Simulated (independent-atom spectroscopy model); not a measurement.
Simulated ion backscattering from a thin film (Rutherford cross sections with L'Ecuyer screening, mean atomic weights, no energy loss or resonances); ideal resolution, and atoms about as light as the ion give no peak. Conditions: 1 MeV ⁴He ions, scattering angle 160°.

Q: Every element of the compound shows at least one peak. Which elements are present, and in what ratio?

```tsv
energy (keV)	relative intensity
371	13.7
753	74.2
783	100.0
```

In this model the signal per atom, relative to the largest, is 0.0684 for the peak at 371, 0.742 for the peak at 753, 1.00 for the peak at 783.

A: MnCuO₂. Assignments: 371 O, 753 Mn, 783 Cu. Intensity over signal per atom gives O 13.7/0.0684 ≈ 200, Mn 74.2/0.742 ≈ 100, Cu 100.0/1.00 ≈ 100, in the ratio 2 : 1 : 1.
